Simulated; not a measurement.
In DFT-PBEsol with PAW potentials, K₂Se in the anti-fluorite structure (Fm-3m) relaxes to a = 7.611 Å. K has 4 nearest neighbours from 3.30 Å (tetrahedral); Se has 8 nearest neighbours from 3.30 Å (cubic). Its formation energy from the elements is -1.09 eV/atom, with no fitted shifts.

The Kohn–Sham gap is 2.11 eV (indirect). The valence maximum lies at X and the conduction minimum at Γ. The screened hybrid HSE06 puts the gap at 3.08 eV. Gap from PBEsol with spin–orbit coupling: 2.02 eV. The electron mass is 0.31 mₑ (isotropic).

The bulk modulus is 17.4 GPa. The relaxed-ion elastic constants in GPa are C11 = 30.8, C12 = 10.7, C44 = 8.0. The elastic constants imply a Debye temperature near 192 K. Perturbation theory gives ε∞ = 3.36. Born charges are K +0.95, Se -1.91 e. Bader charges are K +0.74, Se -1.49 e.

The first step of the workflow began from a Materials Project structure, measured or hypothetical; the Crystallography Open Database files this formula in space group No. 225, but the cells were not matched. Whether it is the stable phase at ambient conditions was not checked. Symmetry was held in the PBEsol relaxation; its stability against distortions is not shown here. The references are the lowest solids computed at this level, not always the standard phases. Spin–orbit coupling is left out wherever it is not named.

Potentials: the later of the program's two PAW sets.
